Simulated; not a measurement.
LaOF:
```yaml
crystal:
  lattice:
    - [2.00665, 1.15854, 6.68951]
    - [-2.00665, 1.15854, 6.68951]
    - [0.00000, -2.31708, 6.68951]
  atoms:
    - { symbol: La, position: [0.74175, 0.74175, 0.74175] }
    - { symbol: La, position: [0.25825, 0.25825, 0.25825] }
    - { symbol: O, position: [0.62311, 0.62311, 0.62311] }
    - { symbol: O, position: [0.37689, 0.37689, 0.37689] }
    - { symbol: F, position: [0.87102, 0.87102, 0.87102] }
    - { symbol: F, position: [0.12898, 0.12898, 0.12898] }
```

Relaxed with PBEsol. Special points in fractions of this cell's reciprocal vectors: Γ (0.000, 0.000, 0.000); T (0.500, 0.500, 0.500); H2 (0.813, 0.187, 0.500); H0 (0.500, -0.187, 0.187); L (0.500, 0.000, 0.000); S0 (0.343, -0.343, 0.000); S2 (0.657, 0.000, 0.343); F (0.500, 0.000, 0.500).

Question: List the band energies nearest the valence-band maximum at these points for the unnamed program at the PBEsol level (PAW).

Answer: In eV from the valence-band maximum; about four levels below and three above (degenerate sets whole), none deeper than 8.9 eV; points with the same levels are listed once.

| k | below | above |
|---|---|---|
| Γ | -1.39 -1.39 -1.24 -1.24 -0.49 | 4.58 5.29 5.32 5.32 |
| T | -1.42 -1.42 -1.30 -1.30 -0.71 | 4.83 5.32 5.32 |
| H2 | -1.12 -1.06 -0.96 -0.01 | 4.23 4.95 5.18 |
| L | -1.26 -0.64 -0.52 -0.44 | 4.51 4.99 5.13 |
| S0 | -1.15 -1.02 -1.01 0.00 | 4.22 4.95 5.18 |
| F | -1.19 -0.74 -0.59 -0.45 | 4.56 5.06 5.07 |

Space group R-3m. The first step of the workflow began from a Materials Project structure, measured or hypothetical; the Crystallography Open Database files this formula in space group No. 166, but the cells were not matched. Its standing as an ambient phase is unchecked. Symmetry was held in the PBEsol relaxation; its stability against distortions is not shown here. Scalar-relativistic: spin–orbit coupling is off unless named, which matters more the heavier the elements.

Potentials: the later of the program's two PAW sets.
